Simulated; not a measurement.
MoIr (rock salt), relaxed with PBE (plane waves, PAW): a = 5.1755 Å, b = 5.1755 Å, c = 5.1755 Å, α = 90.00°, β = 90.00°, γ = 90.00°.

* **ΔH_f (eV/atom)**: 0.76
* **B₀ by P(V) fit (GPa)**: 224

The same phase is relaxed and computed with PBEsol in the same code. What are the cell and these values now?

a = 5.1184 Å, b = 5.1184 Å, c = 5.1184 Å, α = 90.00°, β = 90.00°, γ = 90.00°.

ΔH_f (eV/atom): 0.83
B₀ by P(V) fit (GPa): 246

Typed or built starts, not in the databases checked: MoIr, rock salt. Unstable at this level: MoIr, rock salt with PBEsol. All cells were relaxed under the symmetry of their starts (and spin orders); stability against distortions was not tested throughout. Named crystals with no word on spin ran without spin polarisation. Scalar-relativistic: spin–orbit coupling is off unless named, which matters more the heavier the elements.

Potentials: the earlier of the program's two PAW sets. The files were generated under PBE; for other functionals the program regenerates the frozen cores, and for LDA and PBEsol the local potential too.

The program is a plane-wave DFT code.

Formation energies count from the lowest solids of the elements computed at the same level, not from gases.
